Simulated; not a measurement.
Level of theory: DFT, PBEsol, scalar-relativistic, collinear spin; plane waves to 600 eV with PAW datasets, 8×8×8 k-mesh, Gaussian smearing of 0.05 eV; PAW files: the program's generated set soft_2.

The calculation on XMn2, where X is one element, gave:

```
Space group                                           : P6/mmm (No. 191)
Conventional cell                                     : a = 4.191 Å, b = 4.191 Å, c = 4.189 Å, α = 90.00°, β = 90.00°, γ = 120.00°
Volume                                                : 21.24 Å³/atom
Band gap                                              : zero (metallic)
Density of states at the Fermi level                  : 1.3 states/(eV·atom)
Magnetic state                                        : ferromagnetic (the only order tried)
Site spin moments                                     : X -0.08; Mn 2.34 μB
Spin moment of the cell                               : 4.90 μB
f electrons (orthogonalised atomic orbitals)          : X 0.49
Formation energy from the elements (0 K, uncorrected) : 0.68 eV/atom (unstable against the elements)
```

Sites: X on 1a, Mn on 2d.

Q: Which element is X?
A. Fr
B. Ac
C. Ra
D. Th

A: B. X is Ac, so the compound is AcMn2.

This is a trial structure made by placing the elements on a prototype's sites, so it needn't be the stable form.

Spin–orbit coupling, which matters for such heavy elements, is left out. The run wasn't fully tested for a lower electronic state. The program found that the saved state from which it went on wasn't the lowest. Site moments are of spin, integrated over atomic spheres. Only parallel moments were tried, so the real magnetic order may be another.

The run behind this (3 atoms in its input, 2 SCF iterations) took 34 s of wall time on 4 threads (processor not recorded). The program was a development build.
